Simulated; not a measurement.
The relaxed structure here is a generated cell of Si2W: the first start was made by placing the elements on the sites of a structure type, and the end was not matched to a known phase here, so it may be hypothetical. Known forms of Si2W include space group No. 139.

A relaxed structure of Si2W. Space group P4/nmm (No. 129). Method: PBEsol (plane waves to 420 eV, PAW, scalar-relativistic).

```cif
data_Si4W2
_chemical_formula_sum 'Si4 W2'
_space_group_name_H-M_alt 'P4/nmm :1'
_space_group_IT_number 129
_space_group_name_Hall 'P 4ab 2ab -1ab'
_cell_length_a 3.35083
_cell_length_b 3.35083
_cell_length_c 7.57999
_cell_angle_alpha 90.000
_cell_angle_beta 90.000
_cell_angle_gamma 90.000
loop_
_space_group_symop_operation_xyz
  'x, y, z'
  '-y+1/2, x+1/2, z'
  '-x, -y, z'
  'y+1/2, -x+1/2, z'
  'x+1/2, -y+1/2, -z'
  '-y, -x, -z'
  '-x+1/2, y+1/2, -z'
  'y, x, -z'
  '-x+1/2, -y+1/2, -z'
  'y, -x, -z'
  'x+1/2, y+1/2, -z'
  '-y, x, -z'
  '-x, y, z'
  'y+1/2, x+1/2, z'
  'x, -y, z'
  '-y+1/2, -x+1/2, z'
loop_
_atom_site_label
_atom_site_type_symbol
_atom_site_symmetry_multiplicity
_atom_site_Wyckoff_symbol
_atom_site_fract_x
_atom_site_fract_y
_atom_site_fract_z
_atom_site_occupancy
Si1 Si 2 c 0.00000 0.50000 0.40265 1
Si2 Si 2 a 0.00000 0.00000 0.00000 1
W1 W 2 c 0.50000 0.00000 0.25243 1
```

```json
{
 "volume_per_atom": "14.18 Å³",
 "band_gap": "no gap (metallic)",
 "Density of states at the Fermi level": "about 0.12 states/eV/atom (0.05 eV Fermi–Dirac broadening, 14×14×6 k-mesh)",
 "shortest_distances": "Si–Si 2.37 Å; Si–W 2.54 Å; W–W 3.35 Å",
 "k-mesh": "14×14×6"
}
```

Band energies at high-symmetry points (eV from the Fermi level; labels of this space group; no spin-orbit coupling), from −5 eV up to 1.8 eV:

```
point                                                                     energies
-----  ---------------------------------------------------------------------------
Γ      -4.99 -4.26 -4.02 -4.02 -3.71 -3.43 -1.72 -1.18 -1.18 -0.76 -0.76 0.58 0.87
X                                  -2.94 -2.94 -2.29 -2.29 -2.17 -2.17 -1.68 -1.68
M                                              -3.74 -3.74 -3.41 -3.41 -1.51 -1.51
Z         -4.10 -3.86 -3.86 -3.67 -3.01 -2.24 -2.24 -0.88 0.69 0.74 1.44 1.44 1.64
R                                  -3.36 -3.36 -2.57 -2.57 -2.52 -2.52 -1.11 -1.11
A                                    -2.90 -2.90 -2.28 -2.28 -1.85 -1.85 1.22 1.22
```

No spin polarisation in the result.

It was reached from a disturbed copy of a Cmcm (No. 63) cell (AFLOW prototype A2B_oC12_63_2c_c (C49, as in ZrSi2)), against which it lies -0.36 eV/atom.
